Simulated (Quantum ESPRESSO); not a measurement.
```
CELL_PARAMETERS angstrom
      4.86172     0.00000     0.00000
      0.00000     4.86172     0.00000
      0.00000     0.00000     4.86172
ATOMIC_POSITIONS crystal
  Rb 0.00000 0.00000 0.00000
  Pb 0.50000 0.50000 0.50000
  F  0.00000 0.50000 0.50000
  F  0.50000 0.00000 0.50000
  F  0.50000 0.50000 0.00000
```
The cell comes from the Materials Project (a computed structure). It is RbPbF3 in Pm-3m; whether this form has been observed was not checked. Stability against distortions was not tested.

With PBE (a modified build of Quantum ESPRESSO; gradients by PAW reconstruction on its ground state; JTH PAW datasets, 22.5 Ha):

| quantity | PBE |
|---|---|
| Vzz F (a.u.) | 0.446 |

Cores are frozen. Against all-electron runs on small test molecules, this scheme's |Vzz| missed by −6 to +4 % (−29 % in KF) on F. The structure is static (0 K, no zero-point motion).

Task: What does the LDA, on its own JTH datasets and the same geometry, give?

Result: 
| quantity | LDA | LDA − PBE |
|---|---|---|
| Vzz F (a.u.) | 0.458 | +0.012 |

As single numbers, gradients under 0.02 a.u. lie near what cutoff and mesh leave (some 0.003 a.u. in our sweeps).
